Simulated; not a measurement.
Input:

Sn₃Ge:
```
Sn3Ge
1.0
    4.47242     0.00000     0.00000
    0.00000     4.47242     0.00000
    0.00000     0.00000     6.34671
Ge Sn
1 3
Direct
  0.00000   0.00000   0.00000
  0.50000   0.00000   0.23377
  0.50000   0.50000   0.50000
  0.00000   0.50000   0.76623
```

This is the PBEsol-relaxed structure.

Task: All from PBEsol in a plane-wave PAW code, unless another level is named. Estimate the electronic character.

Result: metallic (no gap).

Task: Next, the formation energy from the elements (no fitted shifts)?

Result: 0.057 eV/atom.

Task: Next, the density of states at the Fermi level?

Result: 0.06 states/eV per atom (mean over ±0.08 eV).

Task: Predict the gap with spin–orbit coupling.

Result: none (metallic).

Space group P-4m2. The start of the workflow was typed in or built on a structure type; neither database checked (COD, Materials Project) lists it. Its standing as an ambient phase is unchecked. The PBEsol relaxation kept the symmetry of its start; of distortions, only those at the zone centre were tested. The references are the lowest solids computed at this level, not always the standard phases. Spin–orbit coupling is left out wherever it is not named.

Potentials: the earlier of the program's two PAW sets. The files were generated under PBE; for other functionals the program regenerates the frozen cores, and for LDA and PBEsol the local potential too.
